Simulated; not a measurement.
A plane-wave DFT run (scalar-relativistic PAW potentials unless the input names others): input and command.

```yaml
crystal:
  lattice:
    - [2.9361407942, 0.0, 0.0]
    - [0.0, 2.9361407942, 0.0]
    - [0.0, 0.0, 25.5284012771]
  atoms:
    - { symbol: Mn, position: [0.0, 0.0, 0.2952591695], spin: 4.26 }
    - { symbol: Pt, position: [0.5, 0.5, 0.3603428397], spin: 0.47 }
    - { symbol: Mn, position: [0.0, 0.0, 0.431024716], spin: 4.26 }
    - { symbol: Pt, position: [0.5, 0.5, 0.4999999996], spin: 0.47 }
    - { symbol: Mn, position: [0.0, 0.0, 0.568975284], spin: 4.26 }
    - { symbol: Pt, position: [0.5, 0.5, 0.6396571607], spin: 0.47 }
    - { symbol: Mn, position: [0.0, 0.0, 0.7047408305], spin: 4.26 }
basis:
  ecutwfc: 420
kpoints:
  mp_grid: { grid: [12, 12, 1] }
hamiltonian:
  xc: pbe
scf:
  occupations: { method: gaussian, width: 0.1 }
  max_iter: "yes please"
output:
  forces: true
  eigenvalues: true
magnetization:
  spin_polarized: true
efield:
  axis: 3
  dipole_correction: true
  ramp_width: 0.04
```

```bash
dft run input.yaml --threads 2 --pin off --max-ram 5120MiB --backend cpu --events-out ev --progress --plain --runs-dir out
```

Question: What will the program do with this input?

Answer: The program refuses it, because of a value of the wrong type (scf.max_iter: not typed → "yes please"). Without that key it is accepted.

Abridged log:
```
Error: YAML parse error: error: line 22 column 13: invalid u64
  --> <input>:22:13
   |
20 | scf:
21 |   occupations: { method: gaussian, width: 0.1 }
22 |   max_iter: "yes please"
   |             ^ invalid u64
23 | output:
24 |   forces: true
   |
```